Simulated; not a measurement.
Q: Each is relaxed and computed with HSE06 in a plane-wave PAW code. Which is the only one with a gap?
A. SiO2, P4_12_12 (Si on 4a, O on 8b)
B. ZrSi, rock salt
C. Ti3Si, Fm-3m (Si on 4a, Ti on 4b, Ti on 8c)
D. SiNi3, Cu3Au type

A: A, SiO2, P4_12_12 (Si on 4a, O on 8b). SiO2: gap 7.40 eV (direct); SiNi3: metal; Ti3Si: metal; ZrSi: metal. Constructed cells (a structure type filled with these elements, in neither database checked): ZrSi, rock salt. Standing as an ambient phase not checked: Ti3Si, Fm-3m (Si on 4a, Ti on 4b, Ti on 8c). Began spin-polarised and lost the moments: SiNi3, Cu3Au type. All cells were relaxed under the symmetry of their starts (and spin orders); stability against distortions was not tested throughout. Rows with no word on spin ran without spin polarisation. Scalar-relativistic: spin–orbit coupling is off unless named, which matters more the heavier the elements.

Potentials: the later of the program's two PAW sets.
